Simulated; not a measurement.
## All-electron single point on Ta3Zn

System: Ta₃Zn in a generated model structure, strained or displaced out of its symmetry, 4 atoms, 17.24 Å³ an atom.

```
Zn Ta
1.0
    -1.37254    0.53673   -3.90128
    -3.45365    1.13274    1.31850
     1.58265    3.98503   -0.21042
Zn Ta
1 3
Direct
  0.80930 0.40430 0.66502
  0.94722 0.75899 0.23487
  0.46035 0.23830 0.18503
  0.45961 0.75062 0.56914
```

Calculated by all-electron LAPW (development build of 0.2): PBE, scalar-relativistic, point nuclei, basis target 0.25 meV an atom. Sampling: 2×2×2 (shift 0.5, 0.5, 0.5) k-points, Fermi–Dirac smearing of 0.15 eV. No spin polarisation. With so few k-points the values aren't converged over the zone. Atoms are numbered as listed.

(1) What forces and stress does this run give?

Results:

(1) 
Forces (eV/Å): Zn1 (6.070, 2.333, -10.227); Ta2 (-3.851, -4.632, -1.647); Ta3 (-0.771, -4.883, 1.717); Ta4 (-1.448, 7.182, 10.157).

Pressure 41.08 GPa; stress xx yy zz yz xz xy (GPa, compression positive): 30.65 31.88 60.71 -2.61 -13.80 11.12.

Cost: the PBE single point behind this (4 atoms in its input) took 20 s of wall time on one thread (processor not recorded). Launch command: `dft run in.yaml --backend cpu --pin off --plain --threads 1 --events-out e.ndjson --runs-dir o`. The host was shared with other jobs.
